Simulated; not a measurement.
A starting guess for InP:

```xyz
2
Lattice="0.0000 2.9159 2.9159 2.9159 0.0000 2.9159 2.9159 2.9159 0.0000" Properties=species:S:1:pos:R:3 pbc="T T T"
P      4.3739     4.3739     4.3739
In     0.0000     0.0000     0.0000
```

Task: What pressure does r²SCAN in a plane-wave PAW code find here?

Result: 2.9 GPa.

Task: Cell and atoms are relaxed under the start's symmetry. What changes?

Result: The volume grows by 3.9 % and the energy changes by -8 meV/atom; space group F-43m. Structure at the end of this first relaxation, on a coarse k-mesh:
```xyz
2
Lattice="0.0000 2.9538 2.9538 2.9538 0.0000 2.9538 2.9538 2.9538 0.0000" Properties=species:S:1:pos:R:3 pbc="T T T"
P      4.4307     4.4307     4.4307
In     0.0000     0.0000     0.0000
```

Symmetry was held in the r²SCAN relaxation.

Potentials: the later of the program's two PAW sets.
